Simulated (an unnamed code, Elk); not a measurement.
**Core holes on Au in In₂Au**

```
In Au
1.0
     0.00000    3.25100    3.25100
     3.25100    0.00000    3.25100
     3.25100    3.25100    0.00000
In Au
2 1
Direct
  0.25000 0.25000 0.25000
  0.75000 0.75000 0.75000
  0.00000 0.00000 0.00000
```

The cell is entry 9009001 of the Crystallography Open Database, unrelaxed.

Level of theory: DFT with PBE, scalar-relativistic, in Elk 11.2.3 (with local patches); a Γ-centred 7×7×7 k mesh, Fermi–Dirac smearing of 0.082 eV, R·Kmax = 7, lmax = 8, sphere radii In 2.43, Au 2.62 bohr, no spin polarisation. all-electron APW+lo with Dirac cores.

Spin–orbit coupling is left out of the bands (the Dirac cores keep it), which matters for the heavy atoms. Elk's basis wasn't converged run by run.

Part or all of an electron is taken from a core state of atom 3 (Au) and put into the lowest empty bands, so the cell stays neutral. The hole repeats at 4.6 Å and is shared by both spins, which makes its energy higher than that of a spin-polarised hole, most of all for deep s shells.

PAW puts the pressure of this cell at 6.09 GPa.

| hole | ground-state level below the Fermi level (eV) | ΔE per electron (eV) | level below the new Fermi level (eV) | valence charge drawn into the sphere (e) |
| --- | --- | --- | --- | --- |
| 0.50 in 2p3/2 | 11796.74 | 11853.56 | 11912.17 | ? |
| 1.00 in 2p3/2 | 11796.74 | 11911.53 | 12028.63 | 0.853 |
| 1.00 in 2p1/2 | 13632.70 | 13771.09 | 13911.98 | 0.854 |

(1) Fill in "valence charge drawn into the sphere (e)" for the row "0.50 in 2p3/2".

(2) Which two entries should agree by Slater's transition-state argument, and do they?

(3) What spin–orbit splitting do the two whole holes give?

(4) What does the unnamed code give on PAW files with a hole dataset, in the same cell and mesh (cutoff 420 eV, files made under PBE, valence without spin)?

(5) Replace the atom by Hg (the equivalent core). How alike is the screening?

Answers

(1) 0.443.

(2) The level at half a hole and the energy of the whole hole: 11912.17 against 11911.53 eV, a difference of 0.63 eV. The whole hole costs 114.8 eV more than the depth of the ground-state level.

(3) 1859.56 eV, against 1835.97 eV between the ground-state levels.

(4) 4f 85.97 eV, 4d 330.82 eV, 3d 2228.02 eV, 2p 12524.30 eV. For p, d and f shells these are weighted means of the spin–orbit lines, which lie above the line of higher j. The two programs treat the hole's spin and the core's relativity in different ways, so their absolute values needn't agree.

(5) The sphere gains 0.874 e over the ground state, against 0.853 e of valence charge with the whole hole.

Wall time of the runs with 3 atoms in the input: unnamed code (2 runs), 4.2 to 7.8 s each. They ran on one thread of Intel Xeon 6975P-C (Granite Rapids). The hosts were shared, so the times are rough. The unnamed code was a development build.
